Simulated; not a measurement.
Crystals of one structure type (rock salt) and one family of elements, relaxed and computed with an electronic-structure code at the PBEsol level (PAW).

| crystal | K_Hill (GPa) | G_Hill (GPa) |
|---|---|---|
| BaS | 46.5 | 26.0 |
| MgTe | 49.9 | ? |
| CaSe | 52.1 | 34.8 |
| CaS | 61.6 | 42.0 |
| BaO | 77.8 | 37.6 |
| SrO | 93.8 | 59.5 |
| CaO | 116 | 80.2 |

Q: Fit a straight line to ln G against ln K and predict the withheld value.

A: Least squares on the 6 shown rows: ln G = 1.07 × ln K + (-0.785), with a scatter of 13 %. For MgTe this gives 29.9. The run itself gave 33.1, within the scatter.

Standing as an ambient phase not checked: MgTe, rock salt. All cells were relaxed under the symmetry of their starts (and spin orders); stability against distortions was not tested throughout. Scalar-relativistic: spin–orbit coupling is off unless named, which matters more the heavier the elements.

Potentials: the later of the program's two PAW sets.
